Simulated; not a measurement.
TlF:
```cif
data_F4Tl4
_chemical_formula_sum 'Tl4 F4'
_space_group_name_H-M_alt 'P 1'
_space_group_IT_number 1
_cell_length_a 6.17303
_cell_length_b 5.61208
_cell_length_c 5.19053
_cell_angle_alpha 90.000
_cell_angle_beta 90.000
_cell_angle_gamma 90.000
loop_
_space_group_symop_operation_xyz
  'x, y, z'
loop_
_atom_site_label
_atom_site_type_symbol
_atom_site_fract_x
_atom_site_fract_y
_atom_site_fract_z
_atom_site_occupancy
Tl1 Tl 0.25194 0.50608 0.25000 1
Tl2 Tl 0.74806 0.49392 0.75000 1
Tl3 Tl 0.25194 0.99392 0.75000 1
Tl4 Tl 0.74806 0.00608 0.25000 1
F1 F 0.86104 0.57236 0.25000 1
F2 F 0.13896 0.42764 0.75000 1
F3 F 0.86104 0.92764 0.75000 1
F4 F 0.13896 0.07236 0.25000 1
```

Relaxed with r²SCAN+D4.

### Question
Give the optical modes at the zone centre with their infrared and Raman activity from DFPT, DFT-r²SCAN+D4 with PAW potentials.

### Answer
Transverse frequencies, without the LO–TO term; a row sums one degenerate level.

```
ω (cm⁻¹)  degeneracy  IR ((D/Å)²/amu)  Raman (Å⁴/amu)  activity  symmetry
--------  ----------  ---------------  --------------  --------  --------
35                 1             0.00            0.47     Raman       B2g
38                 1             0.50               0        IR       B2u
39                 1             0.00             2.1     Raman       B1g
44                 1             0.00               0    silent        Au
47                 1             0.00             1.0     Raman        Ag
55                 1             0.00            0.46     Raman       B3g
57                 1             0.00            0.18     Raman       B1g
61                 1            15.83               0        IR       B1u
70                 1             0.00               0    silent       B3u
88                 1             0.00              15     Raman        Ag
96                 1             0.00               0    silent        Au
105                1             0.00              19     Raman       B2g
123                1             0.00             9.6     Raman        Ag
125                1            13.38               0        IR       B2u
141                1             0.00             8.2     Raman       B3g
151                1             0.00              16     Raman       B1g
155                1             0.06               0        IR       B3u
190                1             1.49               0        IR       B2u
195                1             0.00              21     Raman        Ag
199                1             0.00            0.29     Raman       B1g
221                1            19.24               0        IR       B3u
```

### Question
How high does the top mode go among those that the LO–TO term moves?

### Answer
327 cm⁻¹ for q along x, 254 cm⁻¹ for q along y, 225 cm⁻¹ for q along z.

Space group Pbcm. The workflow started from a Materials Project entry (that database holds measured and hypothetical structures alike); the Crystallography Open Database files this formula in space group No. 57, but the cells were not matched. Whether it is the stable phase at ambient conditions was not checked. The r²SCAN+D4 relaxation kept the symmetry of its start; phonons on a q-mesh show no instability. Scalar-relativistic: spin–orbit coupling is off unless named, which matters more the heavier the elements.

Potentials: the earlier of the program's two PAW sets.
